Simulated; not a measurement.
MgH$_{2}$O$_{2}$:
```
CELL_PARAMETERS angstrom
      3.14452     0.00000     0.00000
     -1.57226     2.72323     0.00000
      0.00000     0.00000     4.67663
ATOMIC_POSITIONS crystal
  Mg 0.00000 0.00000 0.00000
  H  0.66667 0.33333 0.57303
  H  0.33333 0.66667 0.42697
  O  0.66667 0.33333 0.77829
  O  0.33333 0.66667 0.22171
```

Relaxed with r²SCAN. Special points in fractions of this cell's reciprocal vectors: Γ (0.000, 0.000, 0.000); M (0.500, 0.000, 0.000); K (0.333, 0.333, 0.000); A (0.000, 0.000, 0.500); L (0.500, 0.000, 0.500); H (0.333, 0.333, 0.500).

**Question.** List the band energies nearest the valence-band maximum at these points for plane-wave PAW r²SCAN.

**Answer.** In eV from the valence-band maximum; about four levels below and three above (degenerate sets whole), none deeper than 8.9 eV; points with the same levels are listed once.

```
k                    below              above
-  -----------------------  -----------------
Γ    -0.72 -0.72 0.00 0.00    5.19 9.28 13.80
M  -3.16 -2.11 -1.32 -0.27   9.31 10.37 10.92
K  -2.84 -1.99 -1.99 -1.01  10.53 10.53 10.86
A  -0.57 -0.57 -0.16 -0.16    6.94 9.41 12.80
L  -2.12 -1.85 -1.00 -0.64    9.54 9.65 12.83
H  -2.29 -1.72 -1.32 -1.32  10.61 10.61 11.23
```

Space group P-3m1. The first step of the workflow began from a Materials Project structure, measured or hypothetical; the Crystallography Open Database files this formula in space group No. 164, but the cells were not matched. Its standing as an ambient phase is unchecked. The cell was relaxed with r²SCAN under the symmetry of its start; its stability against distortions is not shown here. A crystal of weakly bound layers computed without a dispersion correction: the cell and the soft elastic constants depend strongly on that.

Potentials: the later of the program's two PAW sets.
